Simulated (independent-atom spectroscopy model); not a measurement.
Calculated core-loss signals from Born partial cross sections, each subshell integrated from its own tabulated edge; fine structure, white lines and giant resonances are missing. Listed are K, p, d and f edges from 35 to 3200 eV; where a pair is split by more than 0.35 of the window only the lower edge is given, and overlap of windows is ignored. Conditions: 100 keV beam, collection semi-angle 50 mrad, window 50 eV.

Q: Every element of the compound shows at least one peak. Which elements are present, and in what ratio?

```
edge (eV)  relative intensity
       99               100.0
      532                 3.5
     1839               0.095
```

In this model the signal per atom, relative to the largest, is 1.00 for the peak at 99, 0.0175 for the peak at 532.

A: SiO₂. Assignments: 99 Si L2,3, 532 O K, 1839 Si K. Intensity over signal per atom gives Si 100.0/1.00 ≈ 100, O 3.5/0.0175 ≈ 200, in the ratio 1 : 2.
